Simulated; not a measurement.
## How far is this Ge₂Pt₃ from the hull?

The calculation used DFT PBE, scalar-relativistic, plane waves, PAW. Settings: cutoff 420 eV, Γ-centred meshes spaced at most about 0.3 Å⁻¹, and about 0.25 Å⁻¹ or finer for metals (2π included), Gaussian smearing. No spin polarisation.

Energies over the elements count from the elements' standard structures at the same level, with no fitted energy shifts.

These are static total energies at zero pressure. These runs have no spin–orbit coupling, which can matter for Pt.

The competitors are the elements and 6 reference phases of this chemical system (from databases or known types: Ge2Pt, Ge2Pt3, Ge3Pt2, GePt, GePt2, GePt3), relaxed at the same level; other known phases may be missing.

The candidate was reached from: random cell.

Space group Pm-3m (No. 221). a = 4.676 Å, b = 4.676 Å, c = 4.676 Å, α = 90.00°, β = 90.00°, γ = 90.00°
```tsv
atom	site	symmetry	x	y	z
Ge	1b	m-3m	0.5000	0.5000	0.5000
Ge	1a	m-3m	0.0000	0.0000	0.0000
Pt	3d	4/mm.m	0.5000	0.0000	0.0000
```

Task: Where does it stand against these competitors?

Result: Not the lowest form: another structure of the same formula lies lower. Its formation energy is 0.434 eV/atom. The lowest competing phase at this composition is this:

```
 phase    space group  source  share of atoms  ΔE_f (eV/atom)
Ge2Pt3  Pnma (No. 62)     COD          1.0000          -0.425
```

The candidate lies 0.86 eV/atom above this phase. The candidate matches no cell in the subsets of the Crystallography Open Database and the Materials Project at hand. The margin is far too high for a likely synthesis.
